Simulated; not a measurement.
Hf2CO2:
```yaml
crystal:
  lattice:
    - [3.27444, 0.00000, 0.00000]
    - [-1.63722, 2.83575, 0.00000]
    - [0.00000, 0.00000, 36.00000]
  atoms:
    - { symbol: O, position: [0.33333, 0.66667, 0.43574] }
    - { symbol: Hf, position: [0.66667, 0.33333, 0.46169] }
    - { symbol: C, position: [0.00000, 0.00000, 0.50000] }
    - { symbol: Hf, position: [0.33333, 0.66667, 0.53831] }
    - { symbol: O, position: [0.66667, 0.33333, 0.56426] }
```
The layer is periodic in x and y and isolated along z.

Relaxed with PBE.

Question: All from PBE (plane waves, PAW), unless another level is named. Give the gap with spin–orbit coupling.

Answer: 0.95 eV.

Question: Predict the hole effective mass, in the valley at Γ.

Answer: band 1: 0.43 mₑ; band 2: 0.18 mₑ.

Question: Give the electron effective mass, in the valley at M = (0, 1/2, 0) (fractional), along x and y.

Answer: 0.25 along x, 2.1 along y (mₑ).

Question: Predict the band gap.

Answer: 0.99 eV (indirect).

Space group P-3m1 (M2XT2 MXene (fcc sites)-type). The layer was typed in or built on a layer type; whether it exists free-standing was not checked. The cell was relaxed with PBE under the symmetry of its start; whether a distortion lowers the energy is not shown. No spin polarisation was allowed. Spin–orbit coupling is left out wherever it is not named.

Potentials: the earlier of the program's two PAW sets.
